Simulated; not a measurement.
Pb2TeS (R-3m) from a database structure, relaxed with r2SCAN+rVV10, was run under altered settings. All numbers are computed, without spin polarisation but where a row says otherwise.

```xyz
4
Lattice="2.1982 1.2691 7.1548 -2.1982 1.2691 7.1548 0.0000 -2.5383 7.1548" Properties=species:S:1:pos:R:3 pbc="T T T"
Te    0.0000    0.0000   10.7322
Pb    0.0000    0.0000   15.9130
Pb    0.0000    0.0000    5.5515
S     0.0000    0.0000    0.0000
```

The base run's other keys:
```yaml
kpoints:
  mp_grid: { grid: [4, 4, 4] }
hamiltonian:
  xc: hse06
scf:
  occupations: { method: fixed }
  n_extra_bands: 5
```

It takes 15 iterations with 2381 plane waves at 420 eV and 13 k points, and leaves a mean stress of +0.69 GPa. The gap over this mesh is 0.955 eV. It ran on 4 threads of Arm Neoverse V1, with other jobs on the host.

Outcomes, with energy and stress as changes against the base:
```
                                     setting    outcome  ΔF (meV/atom)  Δ mean stress (GPa)  gap on the mesh (eV)  iterations  wall time
PBE hybrid, exx coeff 0.05, omega 0.2078 1/Å  converged              –                 +0.8                 0.632          12       31 s
   PBE hybrid, exx coeff 0.75, omega 0.1 1/Å  converged              –                 -1.8                 2.719          21       40 s
    PBE hybrid, exx coeff 0.3, omega 0.5 1/Å  converged              –                 +0.2                 0.718          16       33 s
          scf.occupations: fermi_dirac 0.001  converged            0.0                  0.0                 0.955          16       33 s
```
A dash marks a value that wasn't obtained or can't be compared. Stress is positive in compression. The base took 34 s.

- PBE hybrid, exx coeff 0.05, omega 0.2078 1/Å. That is 5 % exact exchange, screened with ω = 0.2078 1/Å, against HSE06's 25 % screened at 0.208 1/Å. The mean stress moves by +0.8 GPa and the gap on the mesh by -0.324 eV (to 0.632). Totals of different functionals aren't comparable.
- PBE hybrid, exx coeff 0.75, omega 0.1 1/Å. That is 75 % exact exchange, screened with ω = 0.1 1/Å, against HSE06's 25 % screened at 0.208 1/Å. The mean stress moves by -1.8 GPa and the gap on the mesh by +1.763 eV (to 2.719). Totals of different functionals aren't comparable. The program warns that on this mesh the truncation of the exchange isn't bounded, so part of the change can be an error of the mesh.
- PBE hybrid, exx coeff 0.3, omega 0.5 1/Å. That is 30 % exact exchange, screened with ω = 0.5 1/Å, against HSE06's 25 % screened at 0.208 1/Å. The mean stress moves by +0.2 GPa and the gap on the mesh by -0.237 eV (to 0.718). Totals of different functionals aren't comparable.

Within 1 meV an atom, 0.1 GPa and 0.005 eV of the base stay: scf.occupations: fermi_dirac 0.001.

Spin-orbit coupling is left out; in compounds of Pb, Bi, Tl or Hg it can lower a gap by up to about 1 eV, split its edges or invert the bands.

The program warns that its thresholds are loose for a hybrid's stress.
